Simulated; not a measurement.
Data:

AgCl:
```cif
data_Ag4Cl4
_chemical_formula_sum 'Ag4 Cl4'
_space_group_name_H-M_alt 'Fm-3m'
_space_group_IT_number 225
_space_group_name_Hall '-F 4 2 3'
_cell_length_a 5.61150
_cell_length_b 5.61150
_cell_length_c 5.61150
_cell_angle_alpha 90.000
_cell_angle_beta 90.000
_cell_angle_gamma 90.000
loop_
_atom_site_label
_atom_site_type_symbol
_atom_site_symmetry_multiplicity
_atom_site_Wyckoff_symbol
_atom_site_fract_x
_atom_site_fract_y
_atom_site_fract_z
_atom_site_occupancy
Ag1 Ag 4 b 0.50000 0.50000 0.50000 1
Cl1 Cl 4 a 0.00000 0.00000 0.00000 1
```
(The calculation used a cell of 2 atoms; values per cell refer to that cell.)

This is the PBE-relaxed structure.

All from DFT-PBE with PAW potentials, unless another level is named. Predict the Born charges (a third of the trace).

Ag +1.46, Cl -1.46 e.

And the static dielectric constant ε0 (ions relaxed, cell fixed)?

15.4.

And the Bader charges?

Ag +0.58, Cl -0.58 e.

And the electronic dielectric constant ε∞ (DFPT)?

4.98.

Symmetry was held in the PBE relaxation; phonons on a q-mesh show no instability. No spin polarisation was allowed. Scalar-relativistic: spin–orbit coupling is off unless named, which matters more the heavier the elements.

Potentials: the later of the program's two PAW sets.
